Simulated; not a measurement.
Values for one crystal, relaxed and computed with plane-wave PAW PBE; other levels are named.

```yaml
volume_per_atom: 6.50 Å³
band_gap: 2.94 eV (indirect)
electron_effective_mass: 0.45 mₑ (isotropic)
conduction_band_minimum: on the Γ–M line, 85 % of the way from Γ (2 equivalent valleys)
smallest_direct_gap_on_the_standard_path: 3.63 eV
valence_band_maximum: on the Γ–X line, 27 % of the way from Γ
Formation energy from the elements (no fitted shifts): -0.84 eV/atom
```

Q: Which of these materials gives this?
(A) ZnIn2O4, I-4 (In on 2b, In on 2d, Zn on 2a, O on 8g)
(B) B2CO, chalcopyrite
(C) SiC, 4H polytype
(D) SiO2, rutile

A: B, B2CO, chalcopyrite

Space group I-42d (chalcopyrite). The start of the workflow was typed in or built on a structure type; neither database checked (COD, Materials Project) lists it. Whether it is the stable phase at ambient conditions was not checked. The PBE relaxation kept the symmetry of its start; its stability against distortions is not shown here. The references are the lowest solids computed at this level, not always the standard phases (solids in place of the gases).

Potentials: the earlier of the program's two PAW sets.
